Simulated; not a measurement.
Given:

YOF:
Space group R-3m, hexagonal axes (No. 166); a = b = 3.738 Å, c = 18.573 Å, α = β = 90.00°, γ = 120.00°

| atom | site | symmetry | x | y | z |
|---|---|---|---|---|---|
| Y | 6c | 3m | 0.0000 | 0.0000 | 0.2582 |
| O | 6c | 3m | 0.0000 | 0.0000 | 0.3788 |
| F | 6c | 3m | 0.0000 | 0.0000 | 0.1304 |
(The calculation used a cell of 6 atoms; values per cell refer to that cell.)

This is the LDA-relaxed structure.

Task: All from DFT-LDA with PAW potentials, unless another level is named. Estimate the highest zone-centre frequency (without LO–TO term).

Result: 492 cm⁻¹.

Task: Give the Young's modulus.

Result: 191 GPa.

The workflow started from a Materials Project entry (that database holds measured and hypothetical structures alike); the Crystallography Open Database files this formula in space group No. 166, but the cells were not matched. Its standing as an ambient phase is unchecked. The cell was relaxed with LDA under the symmetry of its start; whether a distortion lowers the energy is not shown. No spin polarisation was allowed.

Potentials: the earlier of the program's two PAW sets. The files were generated under PBE; for other functionals the program regenerates the frozen cores, and for LDA and PBEsol the local potential too.
